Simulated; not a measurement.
**LuSi$_{2}$Pt$_{2}$ in the program, relaxation**

The command:

```bash
dft run input.yaml --threads 2 --pin off --max-ram 3584MiB --backend cpu --events-out ev --progress --plain --runs-dir out
```

Input:

```yaml
crystal:
  lattice:
    - [4.123108, 0.0, 0.0]
    - [-2.061554, 3.570721, 0.0]
    - [0.0, 0.0, 6.556336]
  atoms:
    - { symbol: Pt, position: [0.3333, 0.6667, 0.6415] }
    - { symbol: Pt, position: [0.6667, 0.3333, 0.3585] }
    - { symbol: Lu, position: [0.0, 0.0, 0.0] }
    - { symbol: Si, position: [0.3333, 0.6667, 0.25137] }
    - { symbol: Si, position: [0.6667, 0.3333, 0.74863] }
  symmetry: { tolerance: 0.0003 }
kpoints:
  mp_grid: { grid: [8, 8, 5], shift: [0, 0, 0] }
magnetization:
  spin_polarized: false
scf:
  occupations: { method: gaussian, width: 0.0501 }
  lower_state_search: "off"
hamiltonian:
  pseudopotentials: { kind: paw }
  xc: pbe
basis:
  ecutwfc: 420
  fft_grid_basis: typed
relax:
  max_steps: 80
  cell: { p_target: 5.0 }
output:
  forces: true
  stress: true
  eigenvalues: true
  bader: true
  populations: true
  elf: true
  write_potential: true
  volumetric_format: npy
  dos:
    e_range: [-12, 8]
    de: 0.05
    projected: { site_lists: { Lu: [Lu], Pt: [Pt], Si: [Si] } }
  write_density: true
checkpoint:
  read: saved_state
```

Origin of the cell: a known structure type with other elements, at an estimated volume, so it need not be a known compound.

The saved state is a converged single point of the same cell.

Steps («new basis» is an SCF on plane waves selected anew at the same cell):

```json
{"step": "1", "ΔH (meV/atom)": "0.0", "max force component (eV/Å)": "1.539", "P (GPa)": "-8.29", "volume (Å³)": "96.53", "SCF iterations": "8", "step was": "accepted"}
{"step": "2", "ΔH (meV/atom)": "-101.6", "max force component (eV/Å)": "0.177", "P (GPa)": "9.80", "volume (Å³)": "85.68", "SCF iterations": "10", "step was": "accepted"}
{"step": "3", "ΔH (meV/atom)": "-111.5", "max force component (eV/Å)": "0.140", "P (GPa)": "4.56", "volume (Å³)": "88.77", "SCF iterations": "9", "step was": "accepted"}
{"step": "4", "ΔH (meV/atom)": "-111.9", "max force component (eV/Å)": "0.031", "P (GPa)": "5.00", "volume (Å³)": "88.67", "SCF iterations": "7", "step was": "accepted"}
{"step": "5", "ΔH (meV/atom)": "-111.9", "max force component (eV/Å)": "0.002", "P (GPa)": "5.00", "volume (Å³)": "88.69", "SCF iterations": "6", "step was": "accepted"}
{"step": "6", "ΔH (meV/atom)": "-111.4", "max force component (eV/Å)": "0.002", "P (GPa)": "5.00", "volume (Å³)": "88.69", "SCF iterations": "7", "step was": "new basis"}
```

Step 1, with forces in eV/Å:

```xyz
5
Lattice="4.123 0.000 0.000 -2.062 3.571 0.000 0.000 0.000 6.556" Properties=species:S:1:pos:R:3:forces:R:3 pbc="T T T" step=1
Pt    0.000    2.380    4.206    0.000    0.000    0.265
Pt    2.062    1.190    2.350    0.000    0.000   -0.265
Lu    0.000    0.000    0.000    0.000    0.000    0.000
Si    0.000    2.380    1.648    0.000    0.000    1.539
Si    2.062    1.190    4.908    0.000    0.000   -1.539
```

Step 2, with forces in eV/Å:

```xyz
5
Lattice="3.983 0.000 0.000 -1.991 3.449 0.000 0.000 0.000 6.237" Properties=species:S:1:pos:R:3:forces:R:3 pbc="T T T" step=2
Pt    0.000    2.299    4.040    0.000    0.000    0.177
Pt    1.991    1.150    2.197    0.000    0.000   -0.177
Lu    0.000    0.000    0.000    0.000    0.000    0.000
Si    0.000    2.299    1.633    0.000    0.000    0.132
Si    1.991    1.150    4.604    0.000    0.000   -0.132
```

Step 3, with forces in eV/Å:

```xyz
5
Lattice="4.025 0.000 0.000 -2.012 3.486 0.000 0.000 0.000 6.328" Properties=species:S:1:pos:R:3:forces:R:3 pbc="T T T" step=3
Pt    0.000    2.324    4.112    0.000    0.000    0.001
Pt    2.012    1.162    2.216    0.000    0.000   -0.001
Lu    0.000    0.000    0.000    0.000    0.000    0.000
Si    0.000    2.324    1.685    0.000    0.000    0.140
Si    2.012    1.162    4.643    0.000    0.000   -0.140
```

Step 4, with forces in eV/Å:

```xyz
5
Lattice="4.027 0.000 0.000 -2.014 3.488 0.000 0.000 0.000 6.314" Properties=species:S:1:pos:R:3:forces:R:3 pbc="T T T" step=4
Pt    0.000    2.325    4.109    0.000    0.000   -0.031
Pt    2.014    1.163    2.204    0.000    0.000    0.031
Lu    0.000    0.000    0.000    0.000    0.000    0.000
Si    0.000    2.325    1.691    0.000    0.000    0.022
Si    2.014    1.163    4.623    0.000    0.000   -0.022
```

Step 6, with forces in eV/Å:

```xyz
5
Lattice="4.028 0.000 0.000 -2.014 3.488 0.000 0.000 0.000 6.313" Properties=species:S:1:pos:R:3:forces:R:3 pbc="T T T" step=6
Pt    0.000    2.325    4.108    0.000    0.000   -0.002
Pt    2.014    1.163    2.206    0.000    0.000    0.002
Lu    0.000    0.000    0.000    0.000    0.000    0.000
Si    0.000    2.325    1.692    0.000    0.000    0.000
Si    2.014    1.163    4.621    0.000    0.000    0.000
```

| Property | Result |
| --- | --- |
| Enthalpy lowered by | 111.4 meV/atom |
| Volume change | -8.12 % |
| Final pressure | 5.00 GPa |
| Relaxation steps listed | 6 |

Caveats: no moments, though an odd count or open d shells may carry them; no spin-orbit coupling, though heavy elements are present; the relaxation held the start's symmetry, so the end may be a saddle point.

It ran for 58 s on 2 threads of Arm Neoverse V2, with other jobs on the host, peak memory 0.48 GiB, from a saved density.
